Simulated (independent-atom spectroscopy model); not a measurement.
Computed as the mass-weighted sum of elemental attenuation coefficients from the Elam tables.

Q: What fraction of a narrow beam of 59.54 keV photons passes 0.098 mm of ThAlIr (density 12.085 g/cm³)?

A: The formula mass is 451.2 g/mol (xraylib weights).

```
element  atoms  mass fraction  μ/ρ (cm²/g)  product
     Th      1         0.5142        6.722    3.456
     Al      1         0.0598       0.2808  0.01678
     Ir      1         0.4260        4.258    1.814
```

The sum is μ/ρ = 5.287 cm²/g, so μ = 63.89 cm⁻¹ and the transmission is exp(−μt) = 0.535.
